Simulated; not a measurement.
Elastic constants of SrMg: input and output

These are results of an electronic-structure code, DFT PBEsol, scalar-relativistic, plane waves, PAW, not measurements.

Launched with:
```bash
dft run input.yaml --threads 1 --pin off --max-ram 3072MiB --backend cpu --events-out ev --progress --plain --runs-dir out
```

Input (bare energies are in eV):
```yaml
crystal:
  lattice:
    - [4.1355167683, 0.0, 0.0]
    - [0.0, 4.1355167683, 0.0]
    - [0.0, 0.0, 4.1355167683]
  atoms:
    - { symbol: Sr, position: [0.5, 0.5, 0.5] }
    - { symbol: Mg, position: [0.0, 0.0, 0.0] }
basis:
  ecutwfc: 420
kpoints:
  mp_grid: { grid: [10, 10, 10] }
hamiltonian:
  xc: pbesol
scf:
  occupations: { method: fermi_dirac, width: 0.15 }
output:
  forces: true
  stress: true
  eigenvalues: true
elastic:
  mode: relaxed_ion
  amplitude: 0.005
```

From the output:
```
--- Elastic constants: 2 strain directions × 4 members + reference (group order 48) ---
  dense FFT box of the reference and of every strained cell: 30×30×30
  strains applied: 11, 23; error gains: componentwise 1.00 (the most a stress slope's error grows in a printed constant), spectral 1.73 (1 for all six strains in a standard setting)
  C = ∂σ_k/∂η_j (tension-positive GPa; Voigt order 11 22 33 23 13 12):
        29.994     16.402     16.402     -0.000     -0.000     -0.000
        16.402     29.994     16.402     -0.000     -0.000     -0.000
        16.402     16.402     29.994     -0.000     -0.000     -0.000
         0.000      0.000     -0.000     21.001      0.000     -0.000
         0.000      0.000     -0.000     -0.000     21.001     -0.000
         0.000     -0.000      0.000      0.000      0.000     21.001
  reference stress σ⁰ (GPa):     -0.000     -0.000     -0.000     -0.000     -0.000      0.000
  C* (energy form; C + prestress term) asymmetry max|C*_kj − C*_jk| = 3.553e-15 GPa — a small one proves nothing (zero by symmetry where the batch's group is 432, −43m or m−3m); a large one is finite-difference/SCF noise where every solve ...
  moduli (Voigt/Reuss/Hill, GPa): K = 20.93/20.93/20.93   G = 15.32/11.44/13.38   E = 33.09   ν = 0.237
  mechanically stable: yes (min eigenvalue of sym C = 13.59 GPa)
  strain η (Voigt 11):  stress-route row diagonal C_11 = 29.99 GPa, energy-path curvature d²(F+E_count+ΔE)/dδ²/Ω₀ = 30.00 GPa
    cells at ±δ against ±2δ: C21 16.40 and 16.41 GPa, apart by 0.03 % of the column's largest entry
         δ    σ_11 (GPa) F (eV) n_scf n_hpsi n_pw
    -1.000e-2      -0.3082       -5404.4562569       9   41817   1390   relax 0 steps, max|allowed force component| 2.71e-31 eV/Å
    -5.000e-3      -0.1523       -5404.4567648       4   30125   1406   relax 0 steps, max|allowed force component| 7.89e-31 eV/Å
     5.000e-3       0.1476       -5404.4567693       3   29349   1406   relax 0 steps, max|allowed force component| 2.47e-32 eV/Å
     1.000e-2       0.2917       -5404.4562837       7   34897   1418   relax 0 steps, max|allowed force component| 2.47e-30 eV/Å
  strain η (Voigt 23):  stress-route row diagonal C_44 = 21.00 GPa, energy-path curvature d²(F+E_count+ΔE)/dδ²/Ω₀ = 21.00 GPa
    cells at ±δ against ±2δ: C44 21.00 and 21.00 GPa, apart by 0.01 % of the column's largest entry
         δ    σ_23 (GPa) F (eV) n_scf n_hpsi n_pw
    -1.000e-2      -0.2100       -5404.4564687       9   59371   1406   relax 0 steps, max|allowed force component| 4.14e-30 eV/Å
    -5.000e-3      -0.1050       -5404.4568165       3   43138   1406   relax 0 steps, max|allowed force component| 4.93e-32 eV/Å
     5.000e-3       0.1050       -5404.4568165       3   42345   1406   relax 0 steps, max|allowed force component| 9.86e-32 eV/Å
     1.000e-2       0.2100       -5404.4564687       6   47894   1406   relax 0 steps, max|allowed force component| 3.92e-30 eV/Å
```

Time: 69 s on 1 thread of Arm Neoverse V1, with other jobs on the host, peak memory 0.47 GiB.

In a metal, frequencies and elastic constants depend on the k mesh and the smearing, soft modes and shear constants most.

